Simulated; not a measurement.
**GdIn3: energy against volume and a worked fit**

It takes space group Pm-3m (No. 221, cubic). The conventional cell has a = 4.639 Å, b = 4.639 Å, c = 4.639 Å, α = 90.00°, β = 90.00°, γ = 90.00°. Gd (site symmetry m-3m) is surrounded by 12 In at 3.28 Å. In (site symmetry 4/mmm) is surrounded by 4 Gd at 3.28 Å and 8 In at 3.28 Å.

The cell comes from a database or a generator and needn't be the stable form of this composition.

The cell was scaled at fixed shape and fractions and run with an electronic-structure code, built-in PAW, cutoff 420 eV; PBEsol, k mesh 6 × 6 × 6 on the cell of 4 atoms, fermi-dirac occupations of 0.05 eV, collinear spin, ferromagnetic start, no spin-orbit coupling. The potentials were made for PBE. Energies are those that the program minimises, any entropy of the smearing included. For a metal such a mesh isn't converged to the digits shown. The magnetic state is the one that the start led to, which needn't be the lowest. Plain semilocal runs treat an open f shell poorly.

| V (Å³/atom) | energy over the lowest row (meV/atom) |
| --- | --- |
| 23.4659 | 2.85 |
| 23.9651 | 0.00 |
| 24.4644 | ? |
| 24.9637 | 6.04 |
| 25.4630 | 14.08 |
| 25.9622 | 24.95 |
| 26.4615 | 38.30 |

Problem. Fit the third-order Birch-Murnaghan form, give V0, B0 and B′, and predict the energy left open.

Solution. With y = (V0/V)^(2/3), E = E0 + (9 V0 B0/16) [(y - 1)³ B′ + (y - 1)² (6 - 4y)]. Least squares through the rows shown give V0 = 24.0564 Å³/atom, E0 = -0.07 meV, B0 = 61.65 GPa (1 eV/Å³ = 160.218 GPa) and B′ = 4.88, with a largest miss of 0.01 meV. At V = 24.4644 the form with these constants gives 1.22 meV; the run gave 1.21 meV an atom. Other set-ups at this level, from all their volumes (Å³/atom, GPa): unnamed code, all-electron LAPW, scalar-relativistic: V0 24.059, B0 61.71.

Timing: of two timed runs behind this (PBEsol equation of state; inputs of 4 atoms), the shorter needed 63 s of wall time and the longer 1.8 min, on 1 to 4 threads of Arm Neoverse V2 or Intel Xeon at 2.3 GHz. The hosts were shared with other jobs. The program was a development build.
